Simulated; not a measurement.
Calculated with an electronic-structure code: LuBrO, vacancy hop by nudged elastic band

Run with:

```bash
dft run input.yaml --threads 4 --pin off --max-ram 8192MiB --backend cpu --events-out ev --progress --plain --runs-dir out
```

Input:

```yaml
crystal:
  lattice:
    - [7.593266, 0.0, 0.0]
    - [0.0, 7.593266, 0.0]
    - [0.0, 0.0, 8.425084]
  atoms:
    - { symbol: Lu, position: [0.37419903, 0.37305154, 0.37298155] }
    - { symbol: Lu, position: [0.12453042, 0.12320284, 0.63223176] }
    - { symbol: Br, position: [0.12472233, 0.12483355, 0.17368046] }
    - { symbol: Br, position: [0.37198467, 0.37963462, 0.82956715] }
    - { symbol: O, position: [0.37389881, 0.12719349, 0.49797345] }
    - { symbol: O, position: [0.12918885, 0.37444029, 0.49940243] }
    - { symbol: Lu, position: [0.37812891, 0.87098724, 0.3659223] }
    - { symbol: Lu, position: [0.12633654, 0.6246115, 0.63050688] }
    - { symbol: Br, position: [0.12724855, 0.62287375, 0.17166098] }
    - { symbol: Br, position: [0.36955625, 0.87400586, 0.82780357] }
    - { symbol: O, position: [0.37789979, 0.62335543, 0.49717869] }
    - { symbol: O, position: [0.12569836, 0.87589034, 0.50255165] }
    - { symbol: Lu, position: [0.87104545, 0.37709188, 0.36864577] }
    - { symbol: Lu, position: [0.62277185, 0.12132705, 0.63306883] }
    - { symbol: Br, position: [0.6231806, 0.12375554, 0.1717532] }
    - { symbol: Br, position: [0.87406966, 0.37818967, 0.82628171] }
    - { symbol: O, position: [0.87178968, 0.12632786, 0.49692601] }
    - { symbol: O, position: [0.62574508, 0.37057388, 0.49863233] }
    - { symbol: Lu, position: [0.87827089, 0.87863251, 0.36862207] }
    - { symbol: Lu, position: [0.62468507, 0.62667777, 0.63495005] }
    - { symbol: Br, position: [0.62558257, 0.622763, 0.17101574] }
    - { symbol: Br, position: [0.87581119, 0.87994167, 0.82431203] }
    - { symbol: O, position: [0.87432718, 0.62631285, 0.5001104] }
kpoints:
  mp_grid: { grid: [2, 2, 2] }
magnetization:
  spin_polarized: false
scf:
  occupations: { method: cold, width: 0.15 }
hamiltonian:
  pseudopotentials: { kind: paw }
  xc: pbesol
basis:
  ecutwfc: 420
neb:
  images: 5
  relax_end_points: true
  climbing: true
  f_tol: 0.1
  max_iterations: 40
  order_check: false
  final_atoms:
    - { symbol: Lu, position: [0.37419903, 0.37305154, 0.37298155] }
    - { symbol: Lu, position: [0.12453042, 0.12320284, 0.63223176] }
    - { symbol: Br, position: [0.12472233, 0.12483355, 0.17368046] }
    - { symbol: Br, position: [0.37198467, 0.37963462, 0.82956715] }
    - { symbol: O, position: [0.62920823, -0.12651494, 0.49790093] }
    - { symbol: O, position: [0.12918885, 0.37444029, 0.49940243] }
    - { symbol: Lu, position: [0.37812891, 0.87098724, 0.3659223] }
    - { symbol: Lu, position: [0.12633654, 0.6246115, 0.63050688] }
    - { symbol: Br, position: [0.12724855, 0.62287375, 0.17166098] }
    - { symbol: Br, position: [0.36955625, 0.87400586, 0.82780357] }
    - { symbol: O, position: [0.37789979, 0.62335543, 0.49717869] }
    - { symbol: O, position: [0.12569836, 0.87589034, 0.50255165] }
    - { symbol: Lu, position: [0.87104545, 0.37709188, 0.36864577] }
    - { symbol: Lu, position: [0.62277185, 0.12132705, 0.63306883] }
    - { symbol: Br, position: [0.6231806, 0.12375554, 0.1717532] }
    - { symbol: Br, position: [0.87406966, 0.37818967, 0.82628171] }
    - { symbol: O, position: [0.87178968, 0.12632786, 0.49692601] }
    - { symbol: O, position: [0.62574508, 0.37057388, 0.49863233] }
    - { symbol: Lu, position: [0.87827089, 0.87863251, 0.36862207] }
    - { symbol: Lu, position: [0.62468507, 0.62667777, 0.63495005] }
    - { symbol: Br, position: [0.62558257, 0.622763, 0.17101574] }
    - { symbol: Br, position: [0.87581119, 0.87994167, 0.82431203] }
    - { symbol: O, position: [0.87432718, 0.62631285, 0.5001104] }
```

Origin of the cell: a database entry, scaled a little.

The cell is 2×2×1 cells of LuBrO with one O taken out; atom 5 (O) hops into the empty site, 2.73 Å away before the end points are relaxed. All atoms were shaken by about 0.02 Å first.

Output (shortened):

```
SCF iter   1: F=—  HF=-142754.205172 eV  Δρ=1.03e-2  dr2=4.55e-1
SCF iter   2: F=—  HF=-142754.080602 eV  S|Δr|=    0.00e0  Δρ=2.90e-3  dr2=3.93e-2  defer=41
SCF iter   3: F=—  HF=-142754.074888 eV  S|Δr|=    0.00e0  Δρ=1.44e-3  dr2=1.05e-2  defer=41
[… 5 lines left out …]
SCF iter   9: F=—  HF=-142754.073947 eV  S|Δr|=    0.00e0  Δρ=9.18e-6  dr2=4.27e-7  defer=72
SCF iter  10: F=—  HF=-142754.073948 eV  S|Δr|=    0.00e0  Δρ=7.84e-6  dr2=2.67e-7
SCF iter  11: F=-142754.073948 eV  HF=-142754.073948 eV  S|Δr|=    0.00e0  Δρ=2.27e-6  dr2=2.70e-8
NEB iter   1: max|band force component| = 6.775e0 eV/Å  barrier→ = 5.1689 eV  barrier← = 5.1688 eV  Δτ_max = 0.1933 Å  (97 SCF iters)
NEB iter   2: max|band force component| = 1.120e0 eV/Å  barrier→ = 3.3302 eV  barrier← = 3.3301 eV  Δτ_max = 0.0848 Å  (71 SCF iters)
NEB iter   3: max|band force component| = 5.836e-1 eV/Å  barrier→ = 3.0631 eV  barrier← = 3.0630 eV  Δτ_max = 0.0762 Å  (66 SCF iters)
NEB iter   4: max|band force component| = 2.852e-1 eV/Å  barrier→ = 2.9614 eV  barrier← = 2.9613 eV  CI = image 3  Δτ_max = 0.0621 Å  (66 SCF iters)
NEB iter   5: max|band force component| = 1.086e-1 eV/Å  barrier→ = 2.9269 eV  barrier← = 2.9268 eV  CI = image 3  Δτ_max = 0.1548 Å  (57 SCF iters)
NEB iter   6: max|band force component| = 2.626e-1 eV/Å  barrier→ = 2.9003 eV  barrier← = 2.9002 eV  CI = image 3  Δτ_max = 0.0294 Å  (61 SCF iters)
NEB iter   7: max|band force component| = 9.109e-2 eV/Å  barrier→ = 2.8963 eV  barrier← = 2.8962 eV  CI = image 3  Δτ_max = 0.0000 Å  (50 SCF iters)
--- NEB band (7 images, 7 band iterations, 468 SCF iterations, 62 more in tests of the images' electronic states and relaxations of end points) ---
  forward barrier  = 2.896328 eV
  backward barrier = 2.896246 eV
  lagrangian_above_aufbau_ev (what the smearing adds, to first order; not taken off the barriers): saddle image +0.014605 eV, end points -0.000000 and -0.000000 eV
  climbing image's point = of an order that was not read
  energies are F+E_penalty+E_count in eV, relative to image 0
  image     s (Å)  Δ vs image 0  max|band force component| (eV/Å)
      0    0.0000      0.000000                                 —
      1    0.5965      0.161817                          7.492e-2
      2    1.1937      1.630569                          9.104e-2
  *   3    1.7913      2.896328                          7.708e-2
      4    2.3891      1.630099                          9.109e-2
      5    2.9864      0.161506                          7.548e-2
      6    3.5832      0.000083                                 —
```

The converged band:

| image | path over all atoms (Å) | ΔF (eV) | O x | y | z (Å) |
| --- | --- | --- | --- | --- | --- |
| 0 | 0.00 | 0.000 | 2.87 | 0.93 | 4.21 |
| 1 | 0.60 | 0.162 | 3.00 | 0.80 | 4.21 |
| 2 | 1.19 | 1.631 | 3.38 | 0.41 | 4.21 |
| 3 | 1.79 | 2.896 | 3.80 | 0.00 | 4.21 |
| 4 | 2.39 | 1.630 | 4.21 | -0.42 | 4.21 |
| 5 | 2.99 | 0.162 | 4.59 | -0.80 | 4.21 |
| 6 | 3.58 | 0.000 | 4.72 | -0.93 | 4.21 |

Highest image (3), forces in eV/Å:

```xyz
23
Lattice="7.593 0.000 0.000 0.000 7.593 0.000 0.000 0.000 8.425" Properties=species:S:1:pos:R:3:forces:R:3 pbc="T T T" image=3
Lu    2.878    2.800    3.138    0.004   -0.002    0.007
Lu    0.998    0.917    5.283    0.003   -0.004   -0.007
Br    1.158    0.949    1.514   -0.006    0.004   -0.014
Br    2.846    2.634    6.907   -0.005    0.006    0.014
O     3.796   -0.001    4.213   -0.001   -0.001    0.000
O     0.979    2.817    4.211    0.002   -0.001    0.001
Lu    2.706    6.503    2.924    0.053    0.053    0.077
Lu    0.944    4.741    5.265    0.007    0.007    0.005
Br    0.821    4.617    1.493    0.001    0.001    0.000
Br    2.615    6.411    6.988   -0.014   -0.014   -0.008
O     2.851    4.737    4.175    0.002   -0.015    0.007
O     0.940    6.647    4.175   -0.015    0.002    0.007
Lu    6.649    2.852    3.156   -0.008   -0.008   -0.006
Lu    4.888    1.091    5.499   -0.052   -0.051   -0.077
Br    4.974    1.179    1.435    0.013    0.013    0.008
Br    6.772    2.976    6.929   -0.001   -0.001    0.000
O     6.653    0.945    4.246    0.015   -0.002   -0.007
O     4.742    2.857    4.247   -0.002    0.015   -0.007
Lu    6.596    6.675    3.138   -0.002    0.004    0.007
Lu    4.714    4.794    5.283   -0.004    0.002   -0.007
Br    4.747    4.956    1.514    0.005   -0.006   -0.014
Br    6.431    6.643    6.907    0.007   -0.005    0.014
O     6.613    4.776    4.211   -0.001    0.002    0.001
```

Barrier of this path: 2.90 eV forwards, 2.90 eV backwards, after 7 band iterations.

Caveats: no spin-orbit coupling, though heavy elements are present; the k mesh is coarse if the cell is a metal; a small cell with a neutral vacancy and no spin, whose shape can make like sites unlike; the cell is held at a rescaled volume, and strain moves barriers; the hop was drawn among near neighbours and need not be the easiest path; few images and a loose tolerance, and neither the top nor the ends were tested for their order.

The run took 19 min on 4 threads of Arm Neoverse V2, on a shared host, peak memory 3.9 GiB, from the program's own first density.
